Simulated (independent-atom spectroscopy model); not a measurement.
**Microprobe k-ratios of CSe₄Br₂**

Material: CSe₄Br₂, density 4.034 g/cm³ (from a DFT-relaxed cell). k-ratios are calculated against notional pure-element standards by Monte Carlo with 8000 tracks; absorption is included, secondary fluorescence is not, and H to Be give no line. Absorption of lines under 1 keV comes from tables that are poor there, so their k-ratios are uncertain by tens of per cent; lines near an edge of the matrix are ill-defined too.

Beam 25 keV at normal incidence, take-off angle 40°.

```csv
line,mass share (%),k-ratio,k / mass fraction,escaping fraction,mean depth (nm)
C Kα,2.5,0.00250,0.10,0.01,1200
Se Lα,64.8,0.626,0.97,0.52,1100
Br Lα,32.8,0.114,0.35,0.19,1100
```

Run: 1.1 s of CPU time on 1 thread of Intel(R) Xeon(R) Processor @ 2.60GHz (shared host), peak memory 0.87 GiB. The time includes the standards where they had not yet been cached.
